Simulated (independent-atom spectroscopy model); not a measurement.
## Ion backscattering of Tb₆Cu₂₃

Material: Tb₆Cu₂₃, density 9.153 g/cm³ (from a DFT-relaxed cell). Calculated for a thin film: kinematic factor at the mean atomic weight, Rutherford cross section in the laboratory frame with L'Ecuyer screening, area = atoms × cross section. Energy loss, isotope splitting and nuclear resonances are left out, resolution is ideal, and atoms about as light as the ion give no peak.

Conditions: 2 MeV ⁴He ions, scattering angle 160°.

```csv
energy (keV),assignment,relative intensity,kinematic factor,cross section (b/sr)
1566,Cu,76.5,0.7830,1.14
1814,Tb,100.0,0.9069,5.74
```
